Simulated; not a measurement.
K4CdP2:
```yaml
crystal:
  lattice:
    - [2.81381, 1.62456, 8.94811]
    - [-2.81381, 1.62456, 8.94811]
    - [0.00000, -3.24911, 8.94811]
  atoms:
    - { symbol: K, position: [0.89298, 0.89298, 0.89298] }
    - { symbol: K, position: [0.10702, 0.10702, 0.10702] }
    - { symbol: K, position: [0.70786, 0.70786, 0.70786] }
    - { symbol: K, position: [0.29214, 0.29214, 0.29214] }
    - { symbol: Cd, position: [0.50000, 0.50000, 0.50000] }
    - { symbol: P, position: [0.41117, 0.41117, 0.41117] }
    - { symbol: P, position: [0.58883, 0.58883, 0.58883] }
```

Relaxed with PBEsol.

Problem. Give charges and volumes of the independent atoms from Bader basins, PBEsol (plane waves, PAW).

Solution. 

```tsv
atom	Bader charge (e)	Bader volume (Å³)
K1	+0.72	26.1
K3	+0.72	25.8
Cd5	-0.06	40.0
P6	-1.41	48.8
```

Space group R-3m. The first step of the workflow began from a Materials Project structure, measured or hypothetical; the Crystallography Open Database copy checked does not list it. Whether it is the stable phase at ambient conditions was not checked. Symmetry was held in the PBEsol relaxation; its stability against distortions is not shown here.

Potentials: the later of the program's two PAW sets.
